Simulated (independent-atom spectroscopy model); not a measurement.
Calculated by the mixture rule from the Elam, Ravel and Sieber tables (narrow beam). Densities come from database cells, mostly DFT-relaxed, and some compounds are hypothetical. Photon energy 59.54 keV.

Problem. Order these materials by narrow-beam half-value layer (mm), smallest first.
A. ThSi₃Os (9.392 g/cm³)
B. Cs₂ThAs₂O₈ (4.952 g/cm³)
C. ThMn₂ (10.846 g/cm³)
D. KThP₃O₁₀ (3.977 g/cm³)
E. Th₇Os₃ (13.178 g/cm³)
F. ThAlIr (12.085 g/cm³)

Solution. E (0.0872), F (0.108), C (0.130), A (0.158), B (0.261), D (0.555).
